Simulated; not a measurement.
Input:

BeS:
```xyz
2
Lattice="0.0000 2.4262 2.4262 2.4262 0.0000 2.4262 2.4262 2.4262 0.0000" Properties=species:S:1:pos:R:3 pbc="T T T"
Be     0.0000     0.0000     0.0000
S      1.2131     1.2131     1.2131
```

This is the HSE06-relaxed structure.

Q: All from plane-wave PAW HSE06, unless another level is named. Predict the Bader charges.

A: Be +1.65, S -1.65 e.

Space group F-43m (zinc blende). The cell was relaxed with HSE06 under the symmetry of its start.

Potentials: the earlier of the program's two PAW sets. The files were generated under PBE; for other functionals the program regenerates the frozen cores, and for LDA and PBEsol the local potential too.
